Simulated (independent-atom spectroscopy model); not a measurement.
GdAl₆Fe₆: ion backscattering

Material: GdAl₆Fe₆, density 5.879 g/cm³ (from a DFT-relaxed cell). Simulated ion backscattering from a thin film (Rutherford cross sections with L'Ecuyer screening, mean atomic weights, no energy loss or resonances); ideal resolution, and atoms about as light as the ion give no peak.

Conditions: 1.5 MeV ⁴He ions, scattering angle 160°.

```tsv
energy (keV)	assignment	relative intensity	kinematic factor	cross section (b/sr)
840	Al	24.1	0.5600	0.396
1135	Fe	99.4	0.7569	1.63
1359	Gd	100.0	0.9060	9.85
```

Q: How do the shares of the listed intensity compare with the atomic fractions?

A: Gd: 44.7 % of the intensity, 7.7 % of the atoms; Fe: 44.5 % of the intensity, 46.2 % of the atoms; Al: 10.8 % of the intensity, 46.2 % of the atoms. The Rutherford cross section grows roughly as Z².
